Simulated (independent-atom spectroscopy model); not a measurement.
# Electron backscattering and penetration of Ca₃AsCl₃

Material: Ca₃AsCl₃, density 2.625 g/cm³ (from a DFT-relaxed cell). Monte Carlo simulation with 6000 electron tracks, free-atom Dirac elastic cross sections and the Joy-Luo stopping power; no straggling, secondaries or channelling.

Beam tilt 0° from the normal.

```tsv
beam (keV)	backscatter coefficient	mean exit energy / beam energy	depth holding 99 % of tracks (nm)	median deposition depth (nm)	radius holding 90 % of exits (nm)
7	0.25	0.66	580	190	330
20	0.23	0.66	3400	1100	2000
50	0.24	0.65	16000	5300	9700
```

Run: 2.4 s of CPU time on 1 thread of Intel(R) Xeon(R) Processor @ 2.60GHz (shared host), peak memory 0.87 GiB.
